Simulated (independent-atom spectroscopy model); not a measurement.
X-ray reflectivity of TiN / WS₂ / GaP / Al₂O₃

Calculated: specular X-ray reflectivity by Parratt recursion with Névot-Croce roughness and Henke factors; no beam divergence or background; θ is the grazing angle of incidence, not 2θ. Photon energy 10000 eV; layers from the top.

```
layer  density (g/cm³)  thickness (nm)  roughness of its top (nm)
  TiN             5.01            54.4                        0.7
  WS₂             6.61            43.9                       0.54
  GaP             3.78            3.04                       0.43
Al₂O₃             3.95       substrate                       0.48
```

(θ (°), log₁₀ R): (0.060, -0.01), (0.070, -0.01), (0.080, -0.01), (0.090, -0.01), (0.100, -0.02), (0.110, -0.02), (0.120, -0.02), (0.130, -0.02), (0.140, -0.03), (0.150, -0.03), (0.160, -0.03), (0.170, -0.03), (0.180, -0.04), (0.190, -0.04), (0.200, -0.05), (0.210, -0.06), (0.220, -0.07), (0.230, -0.08), (0.240, -0.11), (0.250, -0.17), (0.260, -0.41), (0.270, -0.66), (0.280, -0.83), (0.290, -0.82), (0.300, -1.18), (0.310, -1.12), (0.320, -1.27), (0.330, -1.22), (0.340, -1.67), (0.350, -1.40), (0.360, -1.65), (0.370, -1.60), (0.380, -1.61), (0.390, -2.12), (0.400, -1.71), (0.410, -1.84), (0.420, -2.12), (0.430, -1.85), (0.440, -2.19), (0.450, -2.31)

The reflectivity stays below one half from 0.26° on. Away from its ends the grid shows 6 minima deeper than 0.02 in log₁₀ R, and log₁₀ R is -2.3 at 0.45°. Above the critical angle this step would barely resolve the fastest fringes.
